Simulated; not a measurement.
MgO:
```yaml
crystal:
  lattice:
    - [0.00000, 2.10371, 2.10371]
    - [2.10371, 0.00000, 2.10371]
    - [2.10371, 2.10371, 0.00000]
  atoms:
    - { symbol: Mg, position: [0.50000, 0.50000, 0.50000] }
    - { symbol: O, position: [0.00000, 0.00000, 0.00000] }
```

Relaxed with r²SCAN.

Give charges and volumes of the independent atoms from Bader basins, the unnamed program at the r²SCAN level (PAW).



```csv
atom,Bader charge (e),Bader volume (Å³)
Mg1,+1.74,4.5
O2,-1.74,14.2
```

Space group Fm-3m (rock salt). The r²SCAN relaxation began from a made-up six-atom cell of lower symmetry, which collapsed into rock salt. The volume moved by -16 % from that start.

Potentials: the earlier of the program's two PAW sets. The files were generated under PBE; for other functionals the program regenerates the frozen cores, and for LDA and PBEsol the local potential too.
